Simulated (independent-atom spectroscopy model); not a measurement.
## Photoelectron survey of Hf₆Co₂₃

Material: Hf₆Co₂₃, density 10.891 g/cm³ (from a DFT-relaxed cell). Simulated survey. Each area is atoms × Dirac-Hartree-Slater cross section × dipole angular factor (unpolarised light) × TPP-2M mean free path, with flat transmission and tabulated elemental binding energies, so there are no chemical shifts. The TPP-2M gap parameter is set to 0, which shortens the paths if the solid is an insulator. Listed are full shells bound by more than 14 eV, with kinetic energy above 150 eV and area above 1 % of the strongest (a doublet is listed only if both partners pass the cuts on binding and kinetic energy, and then whole if its stronger partner passes 1 %); Auger lines and the 2s levels of N, O and F are left out, and shallow levels are bands in real solids.

Conditions: photon energy 1486.7 eV, 90° between source and analyser.

```
binding energy (eV)  assignment  relative intensity
               14.2    Hf 4f7/2                14.0
               15.9    Hf 4f5/2                11.1
               29.9    Hf 5p3/2                 2.6
               38.0    Hf 5p1/2                 1.2
               58.9    Co 3p3/2                17.3
               59.9    Co 3p1/2                 9.0
               64.2       Hf 5s                 1.3
              101.0       Co 3s                12.0
              211.5    Hf 4d5/2                28.1
              220.0    Hf 4d3/2                19.1
              380.7    Hf 4p3/2                14.7
              438.2    Hf 4p1/2                 6.0
              538.0       Hf 4s                 5.1
              778.1    Co 2p3/2               100.0
              793.2    Co 2p1/2                50.8
              925.1       Co 2s                37.5
```
